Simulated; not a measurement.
# From formation energies to a reaction energy: HfBi2O2

Method: DFT PBE, scalar-relativistic, plane waves, PAW. Settings: cutoff 420 eV, Γ-centred meshes spaced at most about 0.3 Å⁻¹, and about 0.25 Å⁻¹ or finer for metals (2π included), Gaussian smearing. No spin polarisation.

The zero of energy is the elements' standard structures at the same level (O₂ as a molecule); no fitted shifts are applied.

All energies are static (0 K, no zero-point motion). No dispersion correction is applied, so the spacing and binding between layers, chains or molecules are poorly described (HfBi2O2 P-6m2). Spin–orbit coupling, which can matter for Bi and Hf, is left out.

A trial structure of HfBi2O2 (reached from: random cell; relaxed: space group P-6m2 (No. 187), a = 3.243 Å, c = 11.533 Å) has a formation energy of -1.504 eV/atom. At its composition the lowest mixture among the elements and 11 reference phases computed alike (others may be missing) consists of these:

```tsv
phase	source	ΔE_f (eV/atom)
Bi (solid)	element	0.000
HfO2 (P2_1/c)	Materials Project	-3.461
```

Question: Write the balanced decomposition and find its energy per atom, per formula unit and per mole of formula units.

Answer: Balancing Hf, Bi and O gives HfBi2O2 → 2 Bi + HfO2. The left side holds 5 atoms, and the products take 2/5 (Bi) and 3/5 (HfO2) of them. The mixture therefore lies at 2/5 × (0.000) + 3/5 × (-3.461) = -2.077 eV/atom. The reaction energy is -2.077 − (-1.504) = -0.573 eV/atom. Times 5 atoms that is -2.865 eV per HfBi2O2, and times 96.485 it is -276 kJ per mole of HfBi2O2. Decomposition is downhill, so the trial structure is unstable against this mixture.
